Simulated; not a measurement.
Al₂ZnSe₄:
```xyz
7
Lattice="-2.8132 2.8132 5.4920 2.8132 -2.8132 5.4920 2.8132 2.8132 -5.4920" Properties=species:S:1:pos:R:3 pbc="T T T"
Al     2.8132     0.0000     2.7460
Al     0.0000     0.0000     5.4920
Zn     0.0000     0.0000     0.0000
Se     1.4165    -1.3350     6.9418
Se     1.4782     1.3967    -1.4499
Se     1.3967     4.1482     1.4499
Se     1.3350     1.4165     4.0421
```

Relaxed with DFT-PBE with PAW potentials. Indices refer to the conventional cell of I-4, a = 5.626 Å, b = 5.626 Å, c = 10.984 Å, α = 90.00°, β = 90.00°, γ = 90.00°.

Question: Simulate the powder diffraction pattern (neutron, λ = 1.5401 Å; lines above 1 %) up to 2θ = 90°.

Answer: Simulated powder pattern, neutron, λ = 1.5401 Å (kinematic, ideal powder, no thermal factors, coherent scattering alone; the 30 strongest lines at most, above 1 %, up to 2θ = 90°):

```csv
2θ (°),d (Å),I/Imax (%),hkl
22.32,3.978,2.1,(110)
27.66,3.222,100,(112)
29.07,3.069,2.2,(103)
31.77,2.813,12,(200)
32.57,2.746,5.6,(004)
35.82,2.504,3.8,(202)
36.60,2.453,3.6,(121)+(211)
39.84,2.260,2.8,(114)
45.55,1.989,34,(220)
46.14,1.965,65,(204)
54.12,1.693,59,(312)+(132)
55.17,1.663,28,(116)
57.11,1.611,8.1,(224)
62.09,1.493,2.6,(314)+(134)
64.88,1.436,2.6,(233)+(323)
66.39,1.407,18,(400)
68.23,1.373,8.3,(008)
69.73,1.347,3.4,(226)
72.79,1.298,2.6,(118)
73.36,1.289,19,(332)
74.25,1.276,35,(136)+(316)
74.50,1.272,2.4,(325)+(235)
75.48,1.258,5.4,(240)+(420)
75.92,1.252,5.2,(404)
77.23,1.234,4.6,(208)
77.80,1.226,2.2,(242)+(422)
84.64,1.144,53,(244)+(424)
85.92,1.130,25,(228)
86.93,1.119,2.5,(341)+(431)
87.32,1.115,2.6,(406)
```

The first step of the workflow began from a Materials Project structure, measured or hypothetical; the Crystallography Open Database files this formula in space group No. 82, but the cells were not matched. Whether it is the stable phase at ambient conditions was not checked. The PBE relaxation kept the symmetry of its start; whether a distortion lowers the energy is not shown.

Potentials: the later of the program's two PAW sets.
